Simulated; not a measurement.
The cell whose phonons are given is a generated cell of La: the first start was made by placing the elements on the sites of a structure type, and the end was not matched to a known phase here, so it may be hypothetical. Known forms of La include double hcp (space group No. 194, as simple hcp has too).

Phonons of a relaxed structure of La by density-functional perturbation theory (low response-accuracy setting, no LO–TO term) at Γ and zone-boundary points with q components 0 or ½ of the primitive reciprocal vectors. Calculation: PBE (plane waves to 420 eV, PAW, scalar-relativistic). Γ-centred k-mesh 16×16×16, Fermi–Dirac smearing 0.05 eV. The values are rounded to 5 cm⁻¹; in metals and narrow-gap cells they move by 10 % and more with mesh and smearing.

```yaml
crystal:
  lattice:
    - [-2.22263, 2.22263, 1.87434]
    - [2.22263, -2.22263, 1.87434]
    - [2.22263, 2.22263, -1.87434]
  atoms:
    - { symbol: La, position: [0.00000, 0.00000, 0.00000] }
```

Space group I4/mmm (No. 139), AFLOW prototype A_tI2_139_a (A_a).

**Question.** Are there soft modes? Where, and how strong?

**Answer.** It is dynamically unstable: imaginary modes at X (½, ½, 0) (50i and 35i cm⁻¹) and a weaker one at N (½, 0, 0) (15i cm⁻¹).

**Question.** Give the phonon wavenumbers.

**Answer.** 
```json
[
 {"q": "Γ", "wavenumbers (cm⁻¹; i marks imaginary)": "0 (×3)"},
 {"q": "N (½, 0, 0)", "wavenumbers (cm⁻¹; i marks imaginary)": "15i, 35, 55"},
 {"q": "X (½, ½, 0)", "wavenumbers (cm⁻¹; i marks imaginary)": "50i, 35i, 55"},
 {"q": "M (½, ½, ½)", "wavenumbers (cm⁻¹; i marks imaginary)": "50, 70 (×2)"}
]
```

**Question.** The atoms are displaced along the most unstable mode at X (½, ½, 0) (largest move 0.15 Å) and cell and atoms are relaxed. What results?

**Answer.** The pattern moves La by 1.00 (largest amplitude of each element, relative to the largest of all) and lowers the symmetry to Cmcm (No. 63) in a cell of 2 atoms. On relaxation it does not go back: it reaches P6₃/mmc (No. 194), AFLOW prototype A_hP2_194_c (A3, as in Mg), 0.06 eV/atom below the parent; volume +1.6 %.

Space group P6₃/mmc (No. 194); a = b = 3.768 Å, c = 6.118 Å, α = β = 90.00°, γ = 120.00°

```
atom  site  symmetry       x       y       z
----  ----  --------  ------  ------  ------
La      2c      -6m2  0.3333  0.6667  0.2500
```

No spin polarisation in the result.
